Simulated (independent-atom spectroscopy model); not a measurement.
Simulated: refractive index n = 1 − δ + i β from Henke atomic scattering factors, independent atoms; the tables cover 30 eV to 30 keV.

The intended calculation: BaNbNO₂, density 6.359 g/cm³, photon energy 524.9 eV.

Problem. This was typed. What does the program do?

```yaml
formula: Ba2NbNO
density: 6.359   # g/cm3
photon_energy: 524.9   # eV
```

Solution. It runs and returns δ = 1.960e-03, β = 9.933e-04. The atom counts were typed in reverse order, Ba₂NbNO for BaNbNO₂. The sound input gives δ = 2.150e-03 and β = 1.153e-03.
